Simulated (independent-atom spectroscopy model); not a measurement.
Angle-resolved photoemission from 2.2 nm Ag on Si

Model calculation of the angle-resolved photoelectron peak ratio of a uniform film on a substrate, with effective attenuation lengths from TPP-2M inelastic mean free paths (nominal band gaps) corrected for elastic scattering by the single-scattering albedo, Dirac-Hartree-Slater cross sections, magic-angle geometry in the dipole approximation. Angles are from the surface normal. Film Ag (10.18 g/cm³) on Si (2.33 g/cm³), photon energy 1486.7 eV, peaks Ag 3d5/2 (film) and Si 2s (substrate).

Attenuation lengths: 1.27 nm for the film peak in the film, 1.47 nm for the substrate peak in the film and 2.75 nm in the substrate.

The ratio is R = R∞·[1 − exp(−d/(L_f cos θ))]/exp(−d/(L_s cos θ)), with L_f and L_s the first two lengths and R∞ = 5.770 the ratio of the bulk signals, which holds the third.

```
emission angle (°)  film/substrate ratio
                 0                  21.1
                10                  21.7
                20                  23.8
                30                  28.0
                40                  36.3
                45                  43.5
                50                  54.9
                55                  74.0
```
